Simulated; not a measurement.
Is this Ti6C stable against decomposition?

Theory: DFT PBE, scalar-relativistic, plane waves, PAW. All cells share a 420 eV cutoff and Γ-centred k meshes spaced at most about 0.3 Å⁻¹ (about 0.25 or finer for metals, 2π included). No spin polarisation.

The zero of energy is the elements' standard structures at the same level; no fitted shifts are applied.

Temperature and zero-point effects are left out. The reference form of C is held partly by dispersion forces, which this level lacks.

The competitors are the elements and 3 reference phases of this chemical system (from databases or known types: Ti2C, Ti8C5, TiC), relaxed at the same level; other known phases may be missing.

The candidate was reached from: Zn6Mo type (Fm-3m).

```cif
data_structure
_symmetry_space_group_name_H-M 'P 1'
_symmetry_Int_Tables_number 1
_cell_length_a 5.3430
_cell_length_b 5.3430
_cell_length_c 5.3430
_cell_angle_alpha 60.000
_cell_angle_beta 60.000
_cell_angle_gamma 60.000
_cell_volume 107.86
loop_
_atom_site_label
_atom_site_type_symbol
_atom_site_fract_x
_atom_site_fract_y
_atom_site_fract_z
_atom_site_occupancy
Ti1 Ti 0.50000 0.50000 0.00000 1
Ti2 Ti 0.50000 0.00000 0.50000 1
Ti3 Ti 0.00000 0.00000 0.50000 1
Ti4 Ti 0.00000 0.50000 0.00000 1
Ti5 Ti 0.00000 0.50000 0.50000 1
Ti6 Ti 0.50000 0.00000 0.00000 1
C1 C 0.00000 0.00000 0.00000 1
```

Q: Into what would it decompose?

A: Its formation energy is 0.556 eV/atom. The lowest competing mixture at this composition is this:

```tsv
phase	space group	source	share of atoms	ΔE_f (eV/atom)
Ti	-	element	0.5714	-0.0055
Ti2C	Fd-3m (No. 227)	Materials Project	0.4286	-0.664
```

The lowest database cell of Ti (-0.0055) lies slightly below the reference, hence the non-zero entry.

The mixture lies at -0.288 eV/atom, and the candidate lies 0.84 eV/atom above it. The candidate matches no cell in the subsets of the Crystallography Open Database and the Materials Project at hand. A phase this far over the hull is unlikely to be made.
